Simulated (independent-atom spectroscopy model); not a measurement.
## BaB₆: ion backscattering

Material: BaB₆, density 4.319 g/cm³ (from a cell in the Crystallography Open Database). Calculated for a thin film: kinematic factor at the mean atomic weight, Rutherford cross section in the laboratory frame with L'Ecuyer screening, area = atoms × cross section. Energy loss, isotope splitting and nuclear resonances are left out, resolution is ideal, and atoms about as light as the ion give no peak.

Input settings:

```yaml
task: "rbs"
elements: ["Ba", "B"]
counts: [1, 6]
density: 4.319   # g/cm^3
ion: "He"
ion_energy: 1.0   # MeV
scattering_angle: 160   # deg
```

Conditions: 1 MeV ⁴He ions, scattering angle 160°.

```
energy (keV)  assignment  relative intensity  kinematic factor  cross section (b/sr)
         221           B                 3.7            0.2209                 0.104
         893          Ba               100.0            0.8931                  16.9
```
